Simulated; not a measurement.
**AcFe2 in the AlB2-type structure**

Computed with an electronic-structure code (plane waves, PAW, 600 eV cutoff): PBEsol, scalar-relativistic, collinear spin, Γ-centred 10×10×8 mesh, 0.05 eV Gaussian smearing; PAW files: the program's generated set soft_2.

```yaml
crystal:
  lattice:
    - [3.96402, 0.00000, 0.00000]
    - [-1.98201, 3.43294, 0.00000]
    - [0.00000, 0.00000, 4.36907]
  atoms:
    - { symbol: Ac, position: [0.00000, 0.00000, 0.00000] }
    - { symbol: Fe, position: [0.33333, 0.66667, 0.50000] }
    - { symbol: Fe, position: [0.66667, 0.33333, 0.50000] }
```

The cell came from substitution into a structure type; no database entry of this phase was matched, which doesn't show that none exists.

Magnetic state: ferromagnetic, site spin moments Ac -0.10; Fe 1.61 μB.

Path: Γ–M–K–Γ–A–L–H–A | L–M | H–K, with Γ = (0.000, 0.000, 0.000), M = (0.500, 0.000, 0.000), K = (0.333, 0.333, 0.000), A = (0.000, 0.000, 0.500), L = (0.500, 0.000, 0.500), H = (0.333, 0.333, 0.500) in reciprocal vectors of the calculation's cell.

Task: Is it a metal or an insulator, and if it has a gap, where are the band edges on this path?

Result: A metal: bands cross the Fermi level.

Levels between -5 and 3 eV from the Fermi level at the path's named points:
| point | spin | below E_F (eV) | above E_F (eV) |
| --- | --- | --- | --- |
| Γ | up | -3.32 -2.39 -2.39 -1.88 -1.88 -1.83 -1.83 -0.98 -0.98 -0.92 | 1.67 2.05 2.05 2.83 |
| Γ | down | -2.77 -0.89 -0.89 -0.74 -0.74 -0.64 -0.64 | 0.20 0.64 0.64 2.08 2.08 2.23 2.88 |
| M | up | -3.45 -3.14 -2.91 -2.67 -2.60 -1.93 -1.87 -1.69 -1.17 -0.46 -0.06 | 1.04 1.60 2.36 |
| M | down | -3.08 -2.60 -1.89 -1.58 -1.33 -0.98 -0.70 -0.40 -0.25 | 1.41 1.42 2.38 2.56 |
| K | up | -3.77 -2.54 -2.54 -2.35 -2.34 -2.34 -1.61 -1.61 -0.69 -0.28 | 0.34 0.34 0.70 2.62 2.62 |
| K | down | -2.92 -1.76 -1.76 -1.25 -1.25 -0.80 -0.63 -0.63 -0.25 | 1.25 1.25 1.65 2.29 |
| A | up | -3.55 -2.73 -2.68 -2.68 -2.27 -2.27 -1.81 -1.81 -1.45 -0.63 -0.63 -0.50 |  |
| A | down | -2.96 -2.96 -1.43 -1.43 -1.24 -1.24 -0.56 -0.55 -0.55 | 0.93 1.20 1.20 |
| L | up | -3.95 -3.01 -2.90 -2.60 -2.38 -1.73 -1.14 -1.07 -0.48 -0.06 -0.06 | 0.21 0.62 1.01 |
| L | down | -3.66 -2.19 -1.88 -1.32 -0.86 -0.46 | 0.20 0.46 0.47 0.52 1.09 1.37 1.42 2.10 |
| H | up | -3.13 -3.07 -3.07 -2.98 -1.66 -1.66 -1.57 -1.57 -0.55 -0.55 -0.31 | 0.70 1.55 1.55 2.35 |
| H | down | -2.68 -2.68 -1.93 -1.66 -0.47 -0.47 -0.07 -0.07 | 0.71 0.71 1.50 1.50 1.60 2.30 2.59 |

No spin–orbit coupling, a notable omission for heavy elements. The run wasn't fully tested for a lower electronic state. Site moments are of spin, integrated over atomic spheres. Only parallel moments were tried, so the real magnetic order may be another.

Run time: the run behind this (3 atoms in its input, 3 SCF iterations) took 36 s of wall time on 4 threads (processor not recorded). The program was a development build.
